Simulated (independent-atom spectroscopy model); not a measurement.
**X-ray fluorescence of K₂ZnH₄I₄O₁₄**

Material: K₂ZnH₄I₄O₁₄, density 3.964 g/cm³ (from a DFT-relaxed cell). Simulated primary fluorescence of a thick homogeneous sample (Sherman equation, xraylib cascade cross sections); no secondary enhancement or detector response. Only a fixed set of main lines is modelled (Kα, Kβ; from Sc Lℓ, Lη, Lα, Lβ1-4,6,15, Lγ1-3; from Gd Mα and Mβ, which are rough), and Siegbahn partners within 80 eV are merged at their weighted mean. Lines under 1 keV or 0.3 % are left out.

Conditions: 30 keV photons, incidence 60°, take-off 40° from the surface.

```tsv
energy (keV)	assignment	relative intensity	depth (μm)
3.313	K Kα1,2	3.5	3.7
3.485	I Lℓ	0.54	4.2
3.590	K Kβ1,3	0.50	4.5
3.936	I Lα1,2	15.3	4.5
4.221	I Lβ1	11.0	5.3
4.292	I Lβ3,4	10.8	5.6
4.508	I Lβ2,15	3.0	6.3
4.803	I Lγ1	0.99	3.4
5.065	I Lγ2,3	1.2	3.0
8.631	Zn Kα1,2	100.0	10
9.572	Zn Kβ1,3	17.8	13
```

The depth is the 1/e sampling depth of each line in this geometry.

Question: How do the shares of the listed intensity compare with the atomic fractions?

Answer: Zn: 71.5 % of the intensity, 4.0 % of the atoms; I: 26.0 % of the intensity, 16.0 % of the atoms; K: 2.4 % of the intensity, 8.0 % of the atoms. Excitation, fluorescence yield and absorption in the matrix differ from line to line. No peak is listed for H, O (not excited, outside the range or under the cut).
